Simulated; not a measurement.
# Data sheet: HfSi (DFT)

HfSi:
Space group Pm-3m (No. 221); a = b = c = 3.276 Å, α = β = γ = 90.00°

```json
[
 {"atom": "Hf", "site": "1a", "symmetry": "m-3m", "x": "0.0000", "y": "0.0000", "z": "0.0000"},
 {"atom": "Si", "site": "1b", "symmetry": "m-3m", "x": "0.5000", "y": "0.5000", "z": "0.5000"}
]
```

Space group Pm-3m (No. 221), CsCl type; conventional cell a = b = c = 3.276 Å, α = β = γ = 90.00°.

Method: r²SCAN (plane waves, PAW). The cell and atoms are relaxed at this level. Other levels are named where they apply.

Cell and energy:

* **Volume per atom**: 17.57 Å³
* **Density**: 9.76 g/cm³
* **Formation energy from the elements (no fitted shifts)**: -0.19 eV/atom

Electronic structure:

Electronic character: metallic (no gap)
Density of states at the Fermi level: 1.1 states/eV per atom (mean over ±0.08 eV)
Gap with spin–orbit coupling: none (metallic)

Mechanics:

* **Bulk modulus (Birch–Murnaghan fit)**: 129 GPa
* **Pressure derivative B′**: 3.8
* **Elastic constants (relaxed ions, GPa)**: C11 = -86.9, C12 = 236, C44 = -164
* **Mechanical stability**: unstable (C has a negative eigenvalue)

Charges:

- Bader charges = Hf +1.21, Si -1.21 e

The cell is a constructed one: a structure type filled with these elements; neither database checked (COD, Materials Project) lists it. COD files the formula under space group No. 62, so this cell is a model. Its negative C11 and C44 show that it is not a stable phase at this level: only the imposed cubic symmetry holds it. The cell was relaxed with r²SCAN under the symmetry of its start. The run is not spin-polarised. As this level gives no gap, shear constants depend on the k-mesh and smearing (Fermi–Dirac, 0.1 eV here). The references are the lowest solids computed at this level, not always the standard phases. Scalar-relativistic: spin–orbit coupling is off unless named, which matters more the heavier the elements.

Potentials: the earlier of the program's two PAW sets. The files were generated under PBE; for other functionals the program regenerates the frozen cores, and for LDA and PBEsol the local potential too.
